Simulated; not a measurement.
SnBr4Cl: balancing the decomposition

Theory: DFT PBE, scalar-relativistic, plane waves, PAW. Settings: cutoff 420 eV, Γ-centred meshes spaced at most about 0.3 Å⁻¹, and about 0.25 Å⁻¹ or finer for metals (2π included), Gaussian smearing. No spin polarisation.

The zero of energy is the elements' standard structures at the same level (Cl₂ as a molecule); no fitted shifts are applied. The references include grey tin and crystalline Br.

These are static total energies at zero pressure. No dispersion correction is applied, so the spacing and binding between layers, chains or molecules are poorly described (SnBr4Cl P4mm, SnBr4 P2_1/c, SnCl4 P2_1/c). In SnBr4Cl P4mm an odd number of electrons in the primitive cell allows no gap without spin; a larger cell or a magnetic state could open one. The reference form of Br is held partly by dispersion forces, which this level lacks.

A trial structure of SnBr4Cl (reached from: Ta4SeS type (P4mm); relaxed: space group P4mm (No. 99), a = 4.512 Å, c = 12.435 Å) has a formation energy of -0.179 eV/atom. At its composition the lowest mixture among the elements and 7 reference phases computed alike (others may be missing) consists of these:

```csv
phase,source,ΔE_f (eV/atom)
Br2 (solid),element,0.000
SnBr4 (P2_1/c),Materials Project,-0.688
SnCl4 (P2_1/c),Materials Project,-0.986
```

Q: Write the balanced decomposition and find its energy per atom, per formula unit and per mole of formula units.

A: Balancing Sn, Br and Cl gives 4 SnBr4Cl → 2 Br2 + 3 SnBr4 + SnCl4. The left side holds 24 atoms, and the products take 4/24 (Br2), 15/24 (SnBr4) and 5/24 (SnCl4) of them. The mixture therefore lies at 4/24 × (0.000) + 15/24 × (-0.688) + 5/24 × (-0.986) = -0.635 eV/atom. The reaction energy is -0.635 − (-0.179) = -0.456 eV/atom. Times 6 atoms that is -2.736 eV per SnBr4Cl, and times 96.485 it is -264 kJ per mole of SnBr4Cl. Decomposition is downhill, so the trial structure is unstable against this mixture.
